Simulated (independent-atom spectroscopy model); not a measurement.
Photoelectron survey of CoSi₂

Material: CoSi₂, density 4.95 g/cm³ (nominal value). Simulated without chemical shifts from Dirac-Slater cross sections, dipole angular factors and TPP-2M paths; analyser transmission is flat. The TPP-2M gap parameter is set to 0, which shortens the paths if the solid is an insulator. At this photon energy non-dipole terms are ignored and TPP-2M is extrapolated. Listed are full shells bound by more than 14 eV, with kinetic energy above 150 eV and area above 1 % of the strongest (a doublet is listed only if both partners pass the cuts on binding and kinetic energy, and then whole if its stronger partner passes 1 %); Auger lines and the 2s levels of N, O and F are left out, and shallow levels are bands in real solids.

Conditions: photon energy 5414.7 eV, 90° between source and analyser.

```csv
binding energy (eV),assignment,relative intensity
58.9,Co 3p3/2,3.0
59.9,Co 3p1/2,1.6
99.2,Si 2p3/2,1.0
99.8,Si 2p1/2,0.53
101.0,Co 3s,5.9
149.7,Si 2s,8.4
778.1,Co 2p3/2,21.7
793.2,Co 2p1/2,11.6
925.1,Co 2s,35.7
1839.0,Si 1s,100.0
```
